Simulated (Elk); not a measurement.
**Doping InAg through the nuclear charge of Ag**

Fractional nuclear charges stand for the mean of neighbouring elements (the virtual-crystal approximation); no such atom exists.

The cell is held:

```
cell (Å)
  3.4648 0.0000 0.0000
  0.0000 3.4648 0.0000
  0.0000 0.0000 3.4648
atom  nuclear charge  fractional position
  1  49.00  0.5000 0.5000 0.5000
  2  47.00  0.0000 0.0000 0.0000
```

The cell is Materials Project entry mp-1009018, used as a structure alone.

Computed with Elk 11.2.3 (with local patches); functional PBEsol, scalar-relativistic. Settings: a Γ-centred 9×9×9 k mesh, Fermi–Dirac smearing of 0.054 eV, R·Kmax = 7.5, lmax = 8, sphere radii In 2.69, Ag 2.69 bohr, no spin polarisation. Methods: all-electron APW+lo with Dirac cores.

Elk's basis wasn't converged run by run.

Atom 2 changes charge, and the electrons follow. A fractional atom takes the basis of the next heavier element. The In 4s level counts as depth below the Fermi level (valence top where gapped). N(EF) comes from the interpolated density of states, gaps from the mesh and a band path.

| charges | gap (eV) | N(EF), interpolated DOS (states/eV/atom) | sphere electrons − Z, atom 2 | interstitial electrons | In 4s (eV) |
| --- | --- | --- | --- | --- | --- |
| 46.70 (Pd–Ag) | 0.00 | 0.32 | -0.843 | 2.335 | 115.48 |
| 46.95 (Pd–Ag) | 0.00 | 0.33 | -0.868 | 2.333 | 115.40 |
| 47.00 (Ag) | 0.00 | 0.34 | ? | 2.333 | 115.39 |
| 47.40 (Ag–Cd) | 0.00 | ? | -0.941 | 2.351 | 115.45 |
| 47.49 (Ag–Cd) | 0.00 | 0.41 | -0.956 | 2.358 | 115.40 |
| host + 0.49 e on a uniform background | 0.00 | 0.43 | -0.735 | 2.514 | 115.86 |

(1) What belongs in the row "47.00 (Ag)", column "sphere electrons − Z, atom 2"?

(2) Fill in "N(EF), interpolated DOS (states/eV/atom)" for the row "47.40 (Ag–Cd)".

(3) Test the rigid-band picture on the row 46.95 (Pd–Ag).

Answers

(1) -0.874.

(2) 0.40.

(3) It removes 0.05 electrons a cell. With a mean N(EF) of 0.67 states/eV a cell, rigid bands would move the Fermi level by -0.07 eV. The In 4s level deepens by +0.01 eV. The two needn't agree, since the added charge also shifts the potential at the watched atom.

Cost: 6 timed runs behind this (inputs of 2 atoms) took 17 to 18 s of wall time each (median 17 s), on one thread of Intel Xeon 6975P-C (Granite Rapids). Launch command: `OMP_NUM_THREADS=1 elk`. The machines were shared with other jobs, which can slow a run.
